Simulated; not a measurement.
CuCl:
```
CuCl
1.0
    0.00000     2.67873     2.67873
    2.67873     0.00000     2.67873
    2.67873     2.67873     0.00000
Cu Cl
1 1
Cartesian
  0.00000   0.00000   0.00000
  4.01810   4.01810   4.01810
```

Relaxed with r²SCAN.

### Question
Map the valence electron density (e/Å³), cut off at 1 on the plane through (0.000, 0.000, 0.000) spanned by u = [1, 0, 0] and v = [-1, 1, 1] in lattice vectors, from r²SCAN in a plane-wave PAW code.

### Answer
x is the fraction of u, y of v (the angle between them is 90°; rows are the nearest grid lines); atoms in the plane: Cu at (0.00, 0.00), Cl at (0.50, 0.75).
```
y \ x   0.000  0.105  0.158  0.263  0.368  0.474  0.526  0.632  0.737  0.842  0.895   1.00
------  -----  -----  -----  -----  -----  -----  -----  -----  -----  -----  -----  -----
1.00     1.00   1.00   1.00  0.337  0.170  0.165  0.165  0.170  0.337   1.00   1.00   1.00
0.926    1.00   1.00   1.00  0.390  0.494  0.660  0.660  0.494  0.388   1.00   1.00   1.00
0.852    1.00  0.574  0.402  0.589   1.00   1.00   1.00   1.00  0.589  0.401  0.575   1.00
0.778   0.152  0.177  0.252  0.804   1.00  0.274  0.274   1.00  0.804  0.252  0.177  0.152
0.704   0.058  0.098  0.175  0.673   1.00  0.806  0.807   1.00  0.674  0.175  0.098  0.058
0.630   0.029  0.052  0.094  0.342  0.986   1.00   1.00  0.986  0.342  0.094  0.052  0.029
0.556   0.016  0.027  0.043  0.125  0.302  0.464  0.464  0.302  0.125  0.043  0.027  0.016
0.444   0.016  0.018  0.020  0.032  0.052  0.066  0.066  0.052  0.032  0.020  0.018  0.016
0.370   0.029  0.027  0.025  0.024  0.025  0.028  0.028  0.025  0.024  0.025  0.027  0.029
0.296   0.058  0.051  0.044  0.029  0.021  0.018  0.018  0.021  0.029  0.044  0.051  0.058
0.222   0.152  0.122  0.096  0.050  0.026  0.017  0.017  0.026  0.050  0.096  0.121  0.152
0.148    1.00  0.558  0.314  0.106  0.042  0.025  0.025  0.042  0.106  0.315  0.557   1.00
0.0741   1.00   1.00   1.00  0.229  0.077  0.052  0.052  0.078  0.230   1.00   1.00   1.00
0.000    1.00   1.00   1.00  0.337  0.170  0.165  0.165  0.170  0.337   1.00   1.00   1.00
```

The density is the valence pseudo-density with augmentation charge, so density and ELF within about 1 Å of a nucleus are not all-electron values.

Space group F-43m (zinc blende). Symmetry was held in the r²SCAN relaxation; phonons on a q-mesh show no instability. The run is not spin-polarised.

Potentials: the later of the program's two PAW sets.
